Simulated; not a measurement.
This is a relaxation of cell and atoms with the program on W2SeS3 placed in the structure of Mg2SiNi3 (space group No. 166); the level of theory is PBEsol. The start is a rough guess from atomic radii.

```yaml
crystal:
  lattice:
    - [3.13451406, 1.80971254, 4.63019076]
    - [-3.13451406, 1.80971254, 4.63019076]
    - [0.0, -3.61942508, 4.63019076]
  atoms:
    - { symbol: W, position: [0.125311, 0.125311, 0.125311] }
    - { symbol: W, position: [0.874689, 0.874689, 0.874689] }
    - { symbol: Se, position: [0.5, 0.5, 0.5] }
    - { symbol: S, position: [0.5, 0.5, 0.0] }
    - { symbol: S, position: [0.5, 0.0, 0.5] }
    - { symbol: S, position: [0.0, 0.5, 0.5] }
kpoints:
  mp_grid: { grid: [4, 4, 4] }
hamiltonian:
  xc: pbesol
scf:
  occupations: { method: fermi_dirac, width: 0.03 }
relax:
  f_tol: 0.01
  cell: {}
  max_steps: 120
```

The trajectory has 21 recorded frames, each with fractional positions and then forces in eV/Å along x, y and z. The last, and any step after a large change of cell, is solved on a basis re-selected at its cell; pressure is positive in compression.

Step 1: energy 0.0 meV/atom from step 1, largest force component 0.116 eV/Å, pressure -22.73 GPa; a = 5.877 Å, b = 5.877 Å, c = 5.877 Å, α = 64.46°, β = 64.46°, γ = 64.46°
```
W  0.1253 0.1253 0.1253     0.000   0.000  -0.116
W  0.8747 0.8747 0.8747     0.000   0.000   0.116
Se 0.5000 0.5000 0.5000     0.000   0.000   0.000
S  0.5000 0.5000 0.0000     0.000   0.000   0.000
S  0.5000 0.0000 0.5000     0.000   0.000   0.000
S  0.0000 0.5000 0.5000     0.000   0.000   0.000
```

Step 2: energy -433.8 meV/atom from step 1, largest force component 0.190 eV/Å, pressure -23.35 GPa; a = 5.627 Å, b = 5.627 Å, c = 5.627 Å, α = 65.29°, β = 65.29°, γ = 65.29°
```
W  0.1248 0.1248 0.1248     0.000   0.000  -0.190
W  0.8752 0.8752 0.8752     0.000   0.000   0.190
Se 0.5000 0.5000 0.5000     0.000   0.000   0.000
S  0.5000 0.5000 0.0000     0.000   0.000   0.000
S  0.5000 0.0000 0.5000     0.000   0.000   0.000
S  0.0000 0.5000 0.5000     0.000   0.000   0.000
```

Step 3: energy -809.3 meV/atom from step 1, largest force component 0.259 eV/Å, pressure -21.99 GPa; a = 5.392 Å, b = 5.392 Å, c = 5.392 Å, α = 66.42°, β = 66.42°, γ = 66.42°
```
W  0.1241 0.1241 0.1241     0.000   0.000  -0.259
W  0.8759 0.8759 0.8759     0.000   0.000   0.259
Se 0.5000 0.5000 0.5000     0.000   0.000   0.000
S  0.5000 0.5000 0.0000     0.000   0.000   0.000
S  0.5000 0.0000 0.5000     0.000   0.000   0.000
S  0.0000 0.5000 0.5000     0.000   0.000   0.000
```

Step 4: energy -1117.8 meV/atom from step 1, largest force component 0.178 eV/Å, pressure -18.42 GPa; a = 5.174 Å, b = 5.174 Å, c = 5.174 Å, α = 68.01°, β = 68.01°, γ = 68.01°
```
W  0.1231 0.1231 0.1231     0.000   0.000  -0.178
W  0.8769 0.8769 0.8769     0.000   0.000   0.178
Se 0.5000 0.5000 0.5000     0.000   0.000   0.000
S  0.5000 0.5000 0.0000     0.000   0.000   0.000
S  0.5000 0.0000 0.5000     0.000   0.000   0.000
S  0.0000 0.5000 0.5000     0.000   0.000   0.000
```

Step 5: energy -1367.4 meV/atom from step 1, largest force component 0.035 eV/Å, pressure -13.38 GPa; a = 4.985 Å, b = 4.985 Å, c = 4.985 Å, α = 70.32°, β = 70.32°, γ = 70.32°
```
W  0.1227 0.1227 0.1227     0.000   0.000  -0.035
W  0.8773 0.8773 0.8773     0.000   0.000   0.035
Se 0.5000 0.5000 0.5000     0.000   0.000   0.000
S  0.5000 0.5000 0.0000     0.000   0.000   0.000
S  0.5000 0.0000 0.5000     0.000   0.000   0.000
S  0.0000 0.5000 0.5000     0.000   0.000   0.000
```

Step 6: energy -1551.3 meV/atom from step 1, largest force component 0.560 eV/Å, pressure -5.97 GPa; a = 4.819 Å, b = 4.819 Å, c = 4.819 Å, α = 73.13°, β = 73.13°, γ = 73.13°
```
W  0.1230 0.1230 0.1230     0.000   0.000   0.560
W  0.8770 0.8770 0.8770     0.000   0.000  -0.560
Se 0.5000 0.5000 0.5000     0.000   0.000   0.000
S  0.5000 0.5000 0.0000     0.000   0.000   0.000
S  0.5000 0.0000 0.5000     0.000   0.000   0.000
S  0.0000 0.5000 0.5000     0.000   0.000   0.000
```

Step 7: energy -1667.4 meV/atom from step 1, largest force component 0.592 eV/Å, pressure +2.78 GPa; a = 4.673 Å, b = 4.673 Å, c = 4.673 Å, α = 76.47°, β = 76.47°, γ = 76.47°
```
W  0.1297 0.1297 0.1297     0.000   0.000   0.592
W  0.8703 0.8703 0.8703     0.000   0.000  -0.592
Se 0.5000 0.5000 0.5000     0.000   0.000   0.000
S  0.5000 0.5000 0.0000     0.000   0.000   0.000
S  0.5000 0.0000 0.5000     0.000   0.000   0.000
S  0.0000 0.5000 0.5000     0.000   0.000   0.000
```

Step 8: energy -1717.7 meV/atom from step 1, largest force component 0.041 eV/Å, pressure +3.45 GPa; a = 4.656 Å, b = 4.656 Å, c = 4.656 Å, α = 79.60°, β = 79.60°, γ = 79.60°
```
W  0.1358 0.1358 0.1358     0.000   0.000   0.041
W  0.8642 0.8642 0.8642     0.000   0.000  -0.041
Se 0.5000 0.5000 0.5000     0.000   0.000   0.000
S  0.5000 0.5000 0.0000     0.000   0.000   0.000
S  0.5000 0.0000 0.5000     0.000   0.000   0.000
S  0.0000 0.5000 0.5000     0.000   0.000   0.000
```

Step 9: energy -1737.2 meV/atom from step 1, largest force component 0.417 eV/Å, pressure +1.54 GPa; a = 4.689 Å, b = 4.689 Å, c = 4.689 Å, α = 82.13°, β = 82.13°, γ = 82.13°
```
W  0.1352 0.1352 0.1352     0.000   0.000   0.417
W  0.8648 0.8648 0.8648     0.000   0.000  -0.417
Se 0.5000 0.5000 0.5000     0.000   0.000   0.000
S  0.5000 0.5000 0.0000     0.000   0.000   0.000
S  0.5000 0.0000 0.5000     0.000   0.000   0.000
S  0.0000 0.5000 0.5000     0.000   0.000   0.000
```

Step 10: energy -1744.4 meV/atom from step 1, largest force component 0.017 eV/Å, pressure -0.20 GPa; a = 4.715 Å, b = 4.715 Å, c = 4.715 Å, α = 83.36°, β = 83.36°, γ = 83.36°
```
W  0.1395 0.1395 0.1395     0.000   0.000   0.017
W  0.8605 0.8605 0.8605     0.000   0.000  -0.017
Se 0.5000 0.5000 0.5000     0.000   0.000   0.000
S  0.5000 0.5000 0.0000     0.000   0.000   0.000
S  0.5000 0.0000 0.5000     0.000   0.000   0.000
S  0.0000 0.5000 0.5000     0.000   0.000   0.000
```

Step 11: energy -1750.1 meV/atom from step 1, largest force component 0.129 eV/Å, pressure -0.15 GPa; a = 4.732 Å, b = 4.732 Å, c = 4.732 Å, α = 85.65°, β = 85.65°, γ = 85.65°
```
W  0.1436 0.1436 0.1436     0.000   0.000  -0.129
W  0.8564 0.8564 0.8564     0.000   0.000   0.129
Se 0.5000 0.5000 0.5000     0.000   0.000   0.000
S  0.5000 0.5000 0.0000     0.000   0.000   0.000
S  0.5000 0.0000 0.5000     0.000   0.000   0.000
S  0.0000 0.5000 0.5000     0.000   0.000   0.000
```

Step 12: energy -1752.5 meV/atom from step 1, largest force component 0.026 eV/Å, pressure +0.28 GPa; a = 4.754 Å, b = 4.754 Å, c = 4.754 Å, α = 88.03°, β = 88.03°, γ = 88.03°
```
W  0.1464 0.1464 0.1464     0.000   0.000  -0.026
W  0.8536 0.8536 0.8536     0.000   0.000   0.026
Se 0.5000 0.5000 0.5000     0.000   0.000   0.000
S  0.5000 0.5000 0.0000     0.000   0.000   0.000
S  0.5000 0.0000 0.5000     0.000   0.000   0.000
S  0.0000 0.5000 0.5000     0.000   0.000   0.000
```

Step 13: energy -1753.4 meV/atom from step 1, largest force component 0.040 eV/Å, pressure -0.31 GPa; a = 4.771 Å, b = 4.771 Å, c = 4.771 Å, α = 88.71°, β = 88.71°, γ = 88.71°
```
W  0.1472 0.1472 0.1472     0.000   0.000  -0.040
W  0.8528 0.8528 0.8528     0.000   0.000   0.040
Se 0.5000 0.5000 0.5000     0.000   0.000   0.000
S  0.5000 0.5000 0.0000     0.000   0.000   0.000
S  0.5000 0.0000 0.5000     0.000   0.000   0.000
S  0.0000 0.5000 0.5000     0.000   0.000   0.000
```

Step 14: energy -1760.7 meV/atom from step 1, largest force component 0.209 eV/Å, pressure +0.62 GPa; a = 4.824 Å, b = 4.824 Å, c = 4.824 Å, α = 92.66°, β = 92.66°, γ = 92.66°
```
W  0.1528 0.1528 0.1528     0.000   0.000  -0.209
W  0.8472 0.8472 0.8472     0.000   0.000   0.209
Se 0.5000 0.5000 0.5000     0.000   0.000   0.000
S  0.5000 0.5000 0.0000     0.000   0.000   0.000
S  0.5000 0.0000 0.5000     0.000   0.000   0.000
S  0.0000 0.5000 0.5000     0.000   0.000   0.000
```

Step 15 (rejected): energy -1744.6 meV/atom from step 1, largest force component 0.505 eV/Å, pressure +0.80 GPa; a = 4.896 Å, b = 4.896 Å, c = 4.896 Å, α = 95.72°, β = 95.72°, γ = 95.72°
```
W  0.1556 0.1556 0.1556     0.000   0.000   0.505
W  0.8444 0.8444 0.8444     0.000   0.000  -0.505
Se 0.5000 0.5000 0.5000     0.000   0.000   0.000
S  0.5000 0.5000 0.0000     0.000   0.000   0.000
S  0.5000 0.0000 0.5000     0.000   0.000   0.000
S  0.0000 0.5000 0.5000     0.000   0.000   0.000
```

Step 16: energy -1761.5 meV/atom from step 1, largest force component 0.138 eV/Å, pressure -0.22 GPa; a = 4.840 Å, b = 4.840 Å, c = 4.840 Å, α = 92.79°, β = 92.79°, γ = 92.79°
```
W  0.1518 0.1518 0.1518     0.000   0.000  -0.138
W  0.8482 0.8482 0.8482     0.000   0.000   0.138
Se 0.5000 0.5000 0.5000     0.000   0.000   0.000
S  0.5000 0.5000 0.0000     0.000   0.000   0.000
S  0.5000 0.0000 0.5000     0.000   0.000   0.000
S  0.0000 0.5000 0.5000     0.000   0.000   0.000
```

Step 17: energy -1761.8 meV/atom from step 1, largest force component 0.034 eV/Å, pressure +0.13 GPa; a = 4.837 Å, b = 4.837 Å, c = 4.837 Å, α = 92.71°, β = 92.71°, γ = 92.71°
```
W  0.1495 0.1495 0.1495     0.000   0.000   0.034
W  0.8505 0.8505 0.8505     0.000   0.000  -0.034
Se 0.5000 0.5000 0.5000     0.000   0.000   0.000
S  0.5000 0.5000 0.0000     0.000   0.000   0.000
S  0.5000 0.0000 0.5000     0.000   0.000   0.000
S  0.0000 0.5000 0.5000     0.000   0.000   0.000
```

Step 18: energy -1761.9 meV/atom from step 1, largest force component 0.002 eV/Å, pressure +0.01 GPa; a = 4.837 Å, b = 4.837 Å, c = 4.837 Å, α = 92.64°, β = 92.64°, γ = 92.64°
```
W  0.1497 0.1497 0.1497     0.000   0.000  -0.002
W  0.8503 0.8503 0.8503     0.000   0.000   0.002
Se 0.5000 0.5000 0.5000     0.000   0.000   0.000
S  0.5000 0.5000 0.0000     0.000   0.000   0.000
S  0.5000 0.0000 0.5000     0.000   0.000   0.000
S  0.0000 0.5000 0.5000     0.000   0.000   0.000
```

Step 19: energy -1762.5 meV/atom from step 1, largest force component 0.002 eV/Å, pressure +0.09 GPa; a = 4.837 Å, b = 4.837 Å, c = 4.837 Å, α = 92.64°, β = 92.64°, γ = 92.64°
```
W  0.1497 0.1497 0.1497     0.000   0.000  -0.002
W  0.8503 0.8503 0.8503     0.000   0.000   0.002
Se 0.5000 0.5000 0.5000     0.000   0.000   0.000
S  0.5000 0.5000 0.0000     0.000   0.000   0.000
S  0.5000 0.0000 0.5000     0.000   0.000   0.000
S  0.0000 0.5000 0.5000     0.000   0.000   0.000
```

Step 20: energy -1762.6 meV/atom from step 1, largest force component 0.005 eV/Å, pressure +0.01 GPa; a = 4.840 Å, b = 4.840 Å, c = 4.840 Å, α = 92.75°, β = 92.75°, γ = 92.75°
```
W  0.1499 0.1499 0.1499     0.000   0.000   0.005
W  0.8501 0.8501 0.8501     0.000   0.000  -0.005
Se 0.5000 0.5000 0.5000     0.000   0.000   0.000
S  0.5000 0.5000 0.0000     0.000   0.000   0.000
S  0.5000 0.0000 0.5000     0.000   0.000   0.000
S  0.0000 0.5000 0.5000     0.000   0.000   0.000
```

Step 21: energy -1762.6 meV/atom from step 1, largest force component 0.005 eV/Å, pressure +0.01 GPa; a = 4.840 Å, b = 4.840 Å, c = 4.840 Å, α = 92.75°, β = 92.75°, γ = 92.75°
```
W  0.1499 0.1499 0.1499     0.000   0.000   0.005
W  0.8501 0.8501 0.8501     0.000   0.000  -0.005
Se 0.5000 0.5000 0.5000     0.000   0.000   0.000
S  0.5000 0.5000 0.0000     0.000   0.000   0.000
S  0.5000 0.0000 0.5000     0.000   0.000   0.000
S  0.0000 0.5000 0.5000     0.000   0.000   0.000
```

In 19 steps the volume changed by -28.3 %; between the first SCF and the last, each on a basis chosen for its cell, the energy fell by 1763 meV an atom. At the end: space group R-3m (No. 166), trigonal; a = 7.007 Å, c = 7.970 Å in the conventional setting, 18.83 Å³ an atom. W has 1 W at 2.39 Å and 3 S at 2.50 Å and 1 Se at 2.79 Å; Se has 6 S at 2.42 Å and 2 W at 2.79 Å; S has 2 Se at 2.42 Å and 2 W at 2.50 Å.

Run as `dft run input.yaml --threads 2 --pin off --max-ram 2211MiB --backend cpu --events-out ev --progress --plain --runs-dir out`. Wall time 110 s on 2 threads of Intel(R) Xeon(R) Processor @ 2.50GHz (Skylake/Cascade Lake), on a shared host, load about 0.9 per core; peak host memory 0.5 GiB.

(Calculated; spin-unpolarised; the phase may be known or hypothetical.)

Overlapping bands make a metal at that level, for which these meshes are coarse; small forces, stresses and energy differences are uncertain. A small overlap in a semilocal functional can be an artefact that a hybrid or GW lifts.
